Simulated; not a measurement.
**Question.** CoAs3 in space group Im-3 (No. 204; Co on 8c, As on 24g) is relaxed with DFT-PBE with PAW potentials. What lattice parameters of the conventional cell result?

**Answer.** a = 8.265 Å.

**Question.** Give the free coordinates with the occupied sites.

**Answer.** In one choice of origin and axes:

```tsv
atom	site	symmetry	x	y	z
Co	8c	.-3.	0.2500	0.2500	0.2500
As	24g	m..	0.0000	0.1517	0.3413
```

**Question.** Is it a metal or does it have a gap at this level?

**Answer.** No gap at this level.

The workflow started from a Materials Project entry (that database holds measured and hypothetical structures alike); the Crystallography Open Database files this formula in space group No. 204, but the cells were not matched. Its standing as an ambient phase is unchecked. The PBE relaxation kept the symmetry of its start; its stability against distortions is not shown here. No spin polarisation was allowed. Scalar-relativistic: spin–orbit coupling is off unless named, which matters more the heavier the elements.

Potentials: the earlier of the program's two PAW sets.
